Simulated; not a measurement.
An input:

Input:
```yaml
crystal:
  lattice:
    - [3.8776180248, 0.0, 0.0]
    - [-1.9388090124, 3.3581157157, 0.0]
    - [0.0, 0.0, 5.0317683167]
  atoms:
    - { symbol: Ni, position: [0.0, 0.0, 0.0] }
    - { symbol: Ni, position: [0.0, 0.0, 0.5] }
    - { symbol: Sb, position: [0.3333333333, 0.6666666667, 0.25] }
    - { symbol: Sb, position: [0.6666666667, 0.3333333333, 0.75] }
kpoints:
  mp_grid: { grid: [12, 12, 8] }
  band_path:
    path:
      - [[0.0, 0.0, 0.0], [0.5, 0.0, 0.0], [0.3333333333, 0.3333333333, 0.0], [0.0, 0.0, 0.0], [0.0, 0.0, 0.5], [0.5, 0.0, 0.5], [0.3333333333, 0.3333333333, 0.5], [0.0, 0.0, 0.5]]  # Γ-M-K-Γ-A-L-H-A
      - [[0.5, 0.0, 0.5], [0.5, 0.0, 0.0]]  # L-M
      - [[0.3333333333, 0.3333333333, 0.5], [0.3333333333, 0.3333333333, 0.0]]  # H-K
    npoints: 12
basis: { xc_grid: 2 }
hamiltonian:
  xc: lda
  pseudopotentials: { kind: paw }
scf:
  n_extra_bands: 8
  convergence: { dr2_threshold: 0.0000000001 }
  occupations: { method: gaussian, width: 0.05 }
checkpoint: { write: metal.run }
output:
  forces: true
  stress: true
  eigenvalues: true
  cutoff_correction: 700 eV
  dos:
    e_range: [-15.0, 12.0]
    de: 0.05
    nscf_kmesh: { grid: [18, 18, 13] }
    projected: { site_lists: { cell: [Ni, Sb] } }
```

**Question.** How many symmetry operations and irreducible k-points will the run report?

**Answer.** 24 operations, 95 of 1152 k-points.

**Question.** With a cutoff of 420 eV, how many plane waves at Γ?

**Answer.** 1289.

It took roughly 40 core-seconds on shared server cores.

Space group P6_3/mmc (NiAs type). The cell was relaxed with LDA under the symmetry of its start; of distortions, only those at the zone centre were tested. No spin polarisation was allowed. Scalar-relativistic: spin–orbit coupling is off unless named, which matters more the heavier the elements.

Potentials: the later of the program's two PAW sets.

The program is a plane-wave DFT code.
